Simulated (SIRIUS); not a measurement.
Band structure of TiSi2 (Fddd, 6 atoms in the cell; from Materials Project mp-2582).

```xyz
6
Lattice="0.0000 4.1175 4.2629 2.3895 0.0000 4.2629 2.3895 4.1175 0.0000" Properties=species:S:1:pos:R:3 pbc="T T T"
Ti     2.3895     4.1175     4.2629
Ti     3.5843     6.1763     6.3944
Si     2.3895     6.8963     4.2629
Si     2.3895     1.3388     4.2629
Si     1.1948     3.3975     2.1315
Si     1.1948     0.7200     2.1315
```

Level of theory: PBEsol, GBRV PBEsol ultrasoft pseudopotentials (plane waves; SIRIUS 7.12.0).

Settings: parameters.ngridk = 6 6 6; parameters.xc_functionals = [XC_GGA_X_PBE_SOL, XC_GGA_C_PBE_SOL]; parameters.gk_cutoff = 6.325 1/bohr; parameters.pw_cutoff = 14.143 1/bohr; parameters.smearing = cold; parameters.smearing_width = 0.00367493 Ha; potentials = GBRV PBEsol ultrasoft pseudopotentials; parameters.electronic_structure_method = pseudopotential; parameters.num_bands = 32; parameters.num_mag_dims = 0; parameters.num_dft_iter = 100; parameters.energy_tol = 1e-07 Ha; parameters.density_tol = 1e-06; mixer.type = anderson.

The structure comes from a collection of computed structures, made at another level of theory; the collection holds predicted forms beside known ones. No clean gap shows at this smearing width and mesh (spacing up to 0.28 Å⁻¹); the mesh is coarse for partly filled bands, so the values carry mesh errors.

Points are given in units of this cell's reciprocal vectors. Levels in eV from the Fermi level, bands 17 to 24:
| point | 17 | 18 | 19 | 20 | 21 | 22 | 23 | 24 |
|---|---|---|---|---|---|---|---|---|
| Γ (0 0 0) | -2.34 | -2.12 | -1.84 | -1.41 | -1.00 | 2.02 | 3.07 | 3.29 |
| Y (0.5 0 0.5) | -2.42 | -2.42 | -0.94 | -0.94 | 1.22 | 1.22 | 3.24 | 3.24 |
| T (1 0.5 0.5) | -1.18 | -1.18 | -0.72 | -0.72 | 0.78 | 0.78 | 2.23 | 2.23 |
| Z (0.5 0.5 0) | -1.62 | -1.62 | -1.04 | -1.04 | 0.68 | 0.68 | 3.18 | 3.18 |
| X (0 0.413 0.413) | -1.41 | -0.47 | -0.01 | 0.07 | 0.67 | 0.87 | 1.72 | 2.48 |
| A1 (0.5 0.244 0.744) | -1.75 | -1.75 | -1.47 | -1.47 | 1.35 | 1.35 | 2.09 | 2.09 |

4 bands cross the Fermi level along this path, so the cell has no gap at this level.
